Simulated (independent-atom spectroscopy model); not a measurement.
Calculated thin-foil intensities (RBEB ionisation, xraylib yields and rates) for an ideal detector. Only a fixed set of main lines is modelled (Kα, Kβ; from Sc Lℓ, Lη, Lα, Lβ1-4,6,15, Lγ1-3; from Gd Mα and Mβ, which are rough), and Siegbahn partners within 80 eV are merged at their weighted mean. Lines under 0.5 % are left out. Conditions: 100 keV beam, spectrum up to 20 keV.

Q: Every element of the compound shows at least one peak. Which elements are present, and in what ratio?

```tsv
energy (keV)	relative intensity
1.254	100.0
2.042	9.6
2.124	4.0
2.196	0.63
3.443	8.6
3.663	3.6
3.734	1.5
3.905	1.0
15.691	1.3
15.775	2.6
17.662	0.64
```

In this model the signal per atom, relative to the largest, is 0.744 for the peak at 1.254, 1.00 for the peak at 2.042, 0.895 for the peak at 3.443.

A: Mg₁₄ZrSn. Assignments: 1.254 Mg Kα1,2, 2.042 Zr Lα1,2, 2.124 Zr Lβ1, 2.196 Zr Lβ3,4, 3.443 Sn Lα1,2, 3.663 Sn Lβ1, 3.734 Sn Lβ3,4, 3.905 Sn Lβ2,15, 15.691 Zr Kα2, 15.775 Zr Kα1, 17.662 Zr Kβ1,3. Intensity over signal per atom gives Mg 100.0/0.744 ≈ 130, Zr 9.6/1.00 ≈ 9.6, Sn 8.6/0.895 ≈ 9.6, in the ratio 14 : 1 : 1.
